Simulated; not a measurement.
C:
```cif
data_C6
_chemical_formula_sum 'C6'
_space_group_name_H-M_alt 'P63/mmc'
_space_group_IT_number 194
_space_group_name_Hall '-P 6c 2c'
_cell_length_a 4.43556
_cell_length_b 4.43556
_cell_length_c 2.51946
_cell_angle_alpha 90.000
_cell_angle_beta 90.000
_cell_angle_gamma 120.000
loop_
_atom_site_label
_atom_site_type_symbol
_atom_site_symmetry_multiplicity
_atom_site_Wyckoff_symbol
_atom_site_fract_x
_atom_site_fract_y
_atom_site_fract_z
_atom_site_occupancy
C1 C 6 h 0.10405 0.55203 0.25000 1
```

Relaxed at zero pressure with the unnamed program at the PBEsol level (PAW).

Question: The volume is lowered by 6 % and shape and atoms relax at that volume. What pressure results, and how do the axes share the change?

Answer: 22.5 GPa; a -2.3 %, b -2.3 %, c -1.5 %; the energy rises by 29 meV/atom.

Question: The gap sampled on the k-mesh is 2.24 eV before. And after?

Answer: 2.26 eV.

Question: Give the new structure.

Answer: 
Space group P6₃/mmc (No. 194); a = b = 4.332 Å, c = 2.483 Å, α = β = 90.00°, γ = 120.00°

```json
[
 {"atom": "C", "site": "6h", "symmetry": "mm2", "x": "0.1031", "y": "0.5515", "z": "0.2500"}
]
```

The phase is kept; no other phase was compared at this pressure.

Space group P6_3/mmc. The start of the workflow was typed in or built on a structure type. This is a hypothetical carbon network with three-membered rings, not graphite or hexagonal diamond. Symmetry was held in the PBEsol relaxation; phonons on a q-mesh show no instability.

Potentials: the earlier of the program's two PAW sets. The files were generated under PBE; for other functionals the program regenerates the frozen cores, and for LDA and PBEsol the local potential too.
